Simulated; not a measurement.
GdCu (CsCl type, space group No. 221) under volume change, plane-wave PAW r²SCAN, scaled uniformly.

```json
[
 {"V (Å³/atom)": "19.315", "E − E(relaxed) (meV/atom)": "44.5", "P (GPa)": "8.05"},
 {"V (Å³/atom)": "19.951", "E − E(relaxed) (meV/atom)": "18.8", "P (GPa)": "4.97"},
 {"V (Å³/atom)": "20.588", "E − E(relaxed) (meV/atom)": "4.5", "P (GPa)": "2.30"},
 {"V (Å³/atom)": "21.225", "E − E(relaxed) (meV/atom)": "0.0", "P (GPa)": "0.00"},
 {"V (Å³/atom)": "21.862", "E − E(relaxed) (meV/atom)": "?", "P (GPa)": "?"},
 {"V (Å³/atom)": "22.498", "E − E(relaxed) (meV/atom)": "?", "P (GPa)": "?"},
 {"V (Å³/atom)": "23.135", "E − E(relaxed) (meV/atom)": "33.2", "P (GPa)": "-5.17"}
]
```

Q: Complete the blanks.

A: 
- 21.862, E − E(relaxed) (meV/atom): 4.1
- 21.862, P (GPa): -1.99
- 22.498, E − E(relaxed) (meV/atom): 15.4
- 22.498, P (GPa): -3.70

Q: What does a third-order Birch–Murnaghan fit give for V₀, B₀ and B′?

A: V₀ = 21.23 Å³/atom, B₀ = 71.1 GPa, B′ = 3.9.

Space group Pm-3m (CsCl type). The workflow started from an entry of the Crystallography Open Database (COD). Whether it is the stable phase at ambient conditions was not checked. The cell was relaxed with r²SCAN under the symmetry of its start; whether a distortion lowers the energy is not shown. Magnetic state: ferromagnetic, the only order run, not a proven ground state. Gd's 4f shell is half filled with parallel spins, which leaves no choice of orbital occupation within this spin state. No Hubbard U is applied. Spin–orbit coupling is left out wherever it is not named.

Potentials: the later of the program's two PAW sets.
